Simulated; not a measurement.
**Relaxation: SrMnO₃**

Launch command:

```bash
dft run input.yaml --threads 2 --pin off --max-ram 4096MiB --backend cpu --events-out ev --progress --plain --runs-dir out
```

The input file (plane waves):

```yaml
crystal:
  lattice:
    - [4.012521, -0.013892, -0.169181]
    - [-0.013892, 4.05049, 0.084788]
    - [-0.169181, 0.084788, 3.880316]
  atoms:
    - { symbol: O, position: [0.507167, 0.006198, 0.005786] }
    - { symbol: O, position: [0.007721, 0.50597, 0.999716] }
    - { symbol: O, position: [0.007513, 0.999084, 0.507991] }
    - { symbol: Sr, position: [0.494338, 0.498468, 0.488557] }
    - { symbol: Mn, position: [0.99629, 0.9846, 0.001741] }
kpoints:
  mp_grid: { grid: [5, 5, 5], shift: [0.0, 0.5, 0.5] }
magnetization:
  spin_polarized: true
scf:
  occupations: { method: fermi_dirac }
  lower_state_search: "off"
hamiltonian:
  pseudopotentials: { kind: paw }
  xc: pbe
  hubbard:
    projectors: all-electron-ortho-atomic
    sites: [{ species: Mn, l: d, u_eff: 3.9 }]
basis:
  ecutwfc: 420
  fft_grid_basis: typed
relax:
  max_steps: 40
  cell: { p_target: 20.0 }
  f_tol: 0.03
output:
  forces: true
  stress: true
  eigenvalues: true
  populations: true
  elf: true
  write_potential: true
  volumetric_format: npy
  dos:
    e_range: [-12, 8]
    de: 0.05
    projected: { site_lists: { Mn: [Mn], O: [O], Sr: [Sr] } }
  write_density: true
  bader: false
checkpoint:
  read: saved_state
```

Origin of the cell: a cell with some sites substituted, so it need not be a known compound.

The smearing width isn't typed, so it takes its default of 0.1 eV.

The saved state is a converged single point of the same cell. Its moments changed on the way.

Output (shortened):

```
O: projections on atomic orbitals take those of the free atom [He] 2s2 2p4, of charge +0.00 (hamiltonian.pseudopotentials.projection_atoms); the dataset's partial waves leave at most 1.9e-8 o […]
Sr: projections on atomic orbitals take those of the free atom [Ar 3d10] 4s2 4p6 5s2, of charge +0.00 (hamiltonian.pseudopotentials.projection_atoms); the dataset's partial waves leave at mos […]
Mn: projections on atomic orbitals take those of the free atom [Ne] 3s2 3p6 3d5 4s2, of charge +0.00 (hamiltonian.pseudopotentials.projection_atoms); the dataset's partial waves leave at most […]
band count auto-derived: 29 (N_el = 43.0; filled up to band 22; 27 by the electrons, moments and atoms)
Pseudopotentials: kind: paw
Pseudopotential: O, paw, valence charge 6, recommended cutoff 420 eV (normal), O.paw
Pseudopotential: Sr, paw, valence charge 10, recommended cutoff 420 eV (normal), Sr.paw
Pseudopotential: Mn, paw, valence charge 15, recommended cutoff 420 eV (normal), Mn.paw
Functional definition: PBE
  exchange = pbe_x(kappa = kappa, mu = beta*pi^2/3)
  correlation = pbe_c(beta = beta)
[… 13 lines left out …]
Initial density: read from a saved state, or passed on in memory by an earlier SCF of this step, an earlier step, the calling program or the single point that the run made first
Functional: x = pbe(κ = 0.804, μ = 0.219515), c = pbe(β = 0.066725)
SCF iter   1: F=—  HF=-9145.894071 eV  Δρ=1.29e-2  dr2=7.75e-3  dr2_m=2.91e-2  M=3.097 μB ∫|m|=4.176 μB
SCF iter   2: F=—  HF=-9146.034143 eV  Δρ=9.13e-3  dr2=3.80e-3  dr2_m=1.43e-2  M=3.099 μB ∫|m|=4.173 μB
SCF iter   3: F=—  HF=-9146.222152 eV  Δρ=1.14e-3  dr2=1.59e-3  dr2_m=6.94e-5  M=3.102 μB ∫|m|=4.167 μB
SCF iter   4: F=—  HF=-9146.222252 eV  Δρ=2.24e-4  dr2=2.99e-5  dr2_m=6.32e-6  M=3.104 μB ∫|m|=4.171 μB
SCF iter   5: F=—  HF=-9146.222347 eV  Δρ=9.11e-5  dr2=5.74e-6  dr2_m=1.52e-6  M=3.104 μB ∫|m|=4.171 μB
SCF iter   6: F=—  HF=-9146.222378 eV  Δρ=7.54e-5  dr2=6.53e-6  dr2_m=4.84e-7  M=3.104 μB ∫|m|=4.171 μB
SCF iter   7: F=—  HF=-9146.222379 eV  Δρ=3.12e-5  dr2=5.45e-7  dr2_m=1.51e-7  M=3.105 μB ∫|m|=4.171 μB
SCF iter   8: F=—  HF=-9146.222380 eV  Δρ=1.22e-5  dr2=1.46e-7  dr2_m=1.99e-8  M=3.105 μB ∫|m|=4.171 μB
SCF iter   9: F=-9146.222380 eV  HF=-9146.222380 eV  Δρ=6.11e-6  dr2=3.90e-8  dr2_m=6.61e-9  M=3.105 μB ∫|m|=4.172 μB
relax step   1: F+E_penalty+E_count = -9146.222380 eV  Δ(F+E_penalty+E_count) = +0.000e0 eV  max|allowed force component| = 2.821e-1 eV/Å  Δτ_max = 0.0000 Å  P = -6.223 GPa  Ω = 62.920 Å³  (9 […]
relax step   2: F+E_penalty+E_count = -9146.403186 eV  Δ(F+E_penalty+E_count) = -1.808e-1 eV  max|allowed force component| = 1.425e-1 eV/Å  Δτ_max = 0.0341 Å  P = +5.250 GPa  Ω = 56.654 Å³  e […]
relax step   3: F+E_penalty+E_count = -9146.164760 eV  Δ(F+E_penalty+E_count) = +2.384e-1 eV  max|allowed force component| = 1.612e-1 eV/Å  Δτ_max = 0.0120 Å  P = +20.291 GPa  Ω = 52.028 Å³ […]
relax step   4: F+E_penalty+E_count = -9146.184084 eV  Δ(F+E_penalty+E_count) = -1.932e-2 eV  max|allowed force component| = 4.543e-3 eV/Å  Δτ_max = 0.0484 Å  P = +19.946 GPa  Ω = 52.070 Å³ […]
relax step   5: F+E_penalty+E_count = -9146.182694 eV  Δ(F+E_penalty+E_count) = +1.390e-3 eV  max|allowed force component| = 1.116e-3 eV/Å  Δτ_max = 0.0014 Å  P = +20.007 GPa  Ω = 52.057 Å³ […]
relax step   6: F+E_penalty+E_count = -9146.166986 eV  Δ(F+E_penalty+E_count) = +1.571e-2 eV  max|allowed force component| = 1.171e-3 eV/Å  Δτ_max = 0.0000 Å  P = +19.439 GPa  Ω = 52.057 Å³  stress off target by 6.29e-1 GPa […]
relax step   7: F+E_penalty+E_count = -9146.150705 eV  Δ(F+E_penalty+E_count) = +1.628e-2 eV  max|allowed force component| = 8.076e-4 eV/Å  Δτ_max = 0.0001 Å  P = +20.031 GPa  Ω = 51.920 Å³ […]
relax step   8: F+E_penalty+E_count = -9146.151533 eV  Δ(F+E_penalty+E_count) = -8.281e-4 eV  max|allowed force component| = 2.378e-4 eV/Å  Δτ_max = 0.0002 Å  P = +19.999 GPa  Ω = 51.927 Å³ […]
relax step   9: F+E_penalty+E_count = -9146.150980 eV  Δ(F+E_penalty+E_count) = +5.538e-4 eV  max|allowed force component| = 2.101e-4 eV/Å  Δτ_max = 0.0000 Å  P = +19.984 GPa  Ω = 51.927 Å³  stress off target by 2.11e-2 GPa […]
SCF 9 converged in 8 iterations: F = -9146.150980 eV  dr2 = 2.21e-11
basis re-selected at this cell: Δ(F+E_penalty+E_count) = +5.538e-4 eV, ΔP = -0.015 GPa vs the last step (what re-selecting the basis moved, of the pressure what is left beyond the Pulay corre […]
SCF converged after 8 iterations
Magnetization: 3.0916 μB (23.0458 up, 19.9542 down)
Absolute magnetization: 3.3944 μB (∫|ρ↑−ρ↓|, with the PAW one-centre terms)
Spin contamination: 0.0975 ħ² per cell (⟨S²⟩ above its minimum at these occupations)
Per-site moments (μB) at R_I (Å): [(0.023705, 0.770512), (0.017357, 0.768938), (0.017366, 0.768931), (0.009425, 1.087429), (2.576869, 0.768931)]
Free energy (F): -9146.150980 eV
Harris-Foulkes:  -9146.150980 eV  (|F-HF|=1.64e-11)
Internal energy: -9146.123268 eV  (E = F + TS)
E sigma→0 (E₀):  -9146.137124 eV
Entropy (-TS):   -0.027712 eV (-5.542 meV/atom)
Fermi energy:    11.878692 eV
--- Per-component energies (eV) ---
  E_band       = -263.231907
  E_kinetic    = 1081.843143
  E_local      = -3617.916905  (includes V_loc(G=0)·N_el)
  E_nonlocal   = 584.055002
  E_hartree    = 1362.912799
  E_xc         = -512.984405
  E_vxc        = -596.382447  (∫ρ·V_xc dr)
  E_hubbard    = 2.596378  (on-site DFT+U / exact-exchange correction)
  E_vhub       = -4.675293  (the Hubbard potential's part of the band-sum identity)
  E_paw        = -4463.929478  (= ΣΔE_a)
  E_vpaw       = -435.988583  (= ΣTr[D̂ρ^β])
  E_aug_tail   = 0.007367  (compensation charges beyond the density's cutoff)
  E_ewald      = -3582.707171
  E_smearing   = -0.027712  (= −TS)
  Σ components = -9146.150980   (vs F -9146.150980, Δ=0.00e0)
--- Forces (eV/Å), atoms counted from 1 ---
  atom   1  O      0.000000    -0.000062     0.000012
  atom   2  O     -0.000081     0.000066     0.000010
  atom   3  O     -0.000081    -0.000012    -0.000004
  atom   4  Sr    -0.000058     0.000055    -0.000004
  atom   5  Mn     0.000208    -0.000041    -0.000019
  max |Σ_I F_I| component: 1.13e-5 eV/Å
--- Stress (GPa, compression-positive) ---
       19.979719      -0.000359       0.002489
       -0.000359      19.984321      -0.000867
        0.002489      -0.000867      19.986765
  P = ⅓ Tr σ = 19.9836 GPa (199.836 kbar)
Occupation matrices written to <dir>
--- Relaxed structure (7 steps of the walk, 7 accepted, 2 SCFs on fresh bases) ---
  F+E_penalty+E_count = -9146.150980 eV   max|allowed force component| = 2.101e-4 eV/Å   (the final SCF, on the basis selected at the relaxed cell)
  cell:  # Å, volume = 51.9268 Å³
    - [3.735933, 1.677e-5, 0.000131]
    - [-6.591e-6, 3.728188, 1.247e-5]
    - [-0.000201, 1.213e-5, 3.728159]
  atoms:
    - { symbol: O, position: [0.502606, -0.001133, 0.000757] }
    - { symbol: O, position: [0.002615, 0.498864, 1.000757] }
    - { symbol: O, position: [0.002615, 0.998863, 0.500758] }
    - { symbol: Sr, position: [0.502603, 0.498862, 0.500759] }
    - { symbol: Mn, position: [1.002590, 0.998864, 0.000759] }
--- Löwdin populations: 5 sites ---
  site symbol       q [e]    m [muB]
     0      O      6.9179     0.0565
     1      O      6.9091     0.0486
     2      O      6.9091     0.0487
     3     Sr      8.2731     0.0152
     4     Mn     13.6336     2.8895
  spilling = 0.008309 (of n_electrons = 43.000000)
```

Before:

Space group P1 (No. 1); the run's cell has a = 4.016 Å, b = 4.051 Å, c = 3.885 Å, α = 87.54°, β = 94.91°, γ = 90.44°. Shortest distances: Mn–O 1.92 Å, O–Sr 2.61 Å, O–O 2.67 Å, Mn–Sr 3.25 Å.

The relaxed structure.

Space group Pm-3m (No. 221); the run's cell has a = 3.736 Å, b = 3.728 Å, c = 3.728 Å, α = 90.00°, β = 90.00°, γ = 90.00°. Shortest distances: Mn–O 1.86 Å, O–Sr 2.64 Å, O–O 2.64 Å, Mn–Sr 3.23 Å.

| Property | Result |
| --- | --- |
| Enthalpy lowered by | 260.2 meV/atom |
| Volume change | -17.47 % |
| Final pressure | 19.98 GPa |
| Relaxation steps listed | 9 |
| Site moments at the end (small spheres, which read low) | Mn5 +2.6 μB |
| Total moment | 3.09 μB |

Caveats: the k mesh is coarse if the cell is a metal; the magnetic state was chosen at the start cell and may not be the lowest after relaxing.

The run took 2.9 min on 2 threads of Arm Neoverse V1, on a shared host, peak memory 0.59 GiB, from a saved density.
